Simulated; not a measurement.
HfAs$_{4}$Si$_{2}$:
```yaml
crystal:
  lattice:
    - [3.77769, 0.00000, 0.00000]
    - [-1.88885, 3.27158, 0.00000]
    - [0.00000, 0.00000, 46.00000]
  atoms:
    - { symbol: As, position: [0.33333, 0.66667, 0.39254] }
    - { symbol: Si, position: [0.66667, 0.33333, 0.41543] }
    - { symbol: As, position: [0.66667, 0.33333, 0.46610] }
    - { symbol: Hf, position: [0.00000, 0.00000, 0.50000] }
    - { symbol: As, position: [0.33333, 0.66667, 0.53390] }
    - { symbol: Si, position: [0.33333, 0.66667, 0.58457] }
    - { symbol: As, position: [0.66667, 0.33333, 0.60746] }
```
Free-standing layer in the xy plane with vacuum along z and no interaction between images.

Relaxed with PBE.

Q: All from DFT-PBE with PAW potentials, unless another level is named. Give the electronic character.

A: metallic.

Q: Predict the gap with spin–orbit coupling.

A: none.

Q: Next, the work function?

A: 4.51 eV.

Space group P-3m1 (MA2Z4 (octahedral core, outer Z over the far inner Z)-type). The layer was typed in or built on a layer type; whether it exists free-standing was not checked. The PBE relaxation kept the symmetry of its start; its stability against distortions is not shown here. No spin polarisation was allowed. Spin–orbit coupling is left out wherever it is not named.

Potentials: the later of the program's two PAW sets.
